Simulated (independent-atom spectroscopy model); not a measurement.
Ion backscattering of Cs₂RbIrF₆

Material: Cs₂RbIrF₆, density 5.176 g/cm³ (from a DFT-relaxed cell). Simulated ion backscattering from a thin film (Rutherford cross sections with L'Ecuyer screening, mean atomic weights, no energy loss or resonances); ideal resolution, and atoms about as light as the ion give no peak.

Input settings:

```yaml
task: "rbs"
elements: ["Cs", "Rb", "Ir", "F"]
counts: [2, 1, 1, 6]
density: 5.176   # g/cm^3
ion: "He"
ion_energy: 2.0   # MeV
scattering_angle: 160   # deg
```

Conditions: 2 MeV ⁴He ions, scattering angle 160°.

```csv
energy (keV),assignment,relative intensity,kinematic factor,cross section (b/sr)
872,F,7.5,0.4360,0.102
1668,Rb,22.7,0.8338,1.87
1779,Cs,100.0,0.8897,4.12
1845,Ir,97.5,0.9224,8.03
```

Task: How do the shares of the listed intensity compare with the atomic fractions?

Result: Cs: 43.9 % of the intensity, 20.0 % of the atoms; Ir: 42.8 % of the intensity, 10.0 % of the atoms; Rb: 10.0 % of the intensity, 10.0 % of the atoms; F: 3.3 % of the intensity, 60.0 % of the atoms. The Rutherford cross section grows roughly as Z².
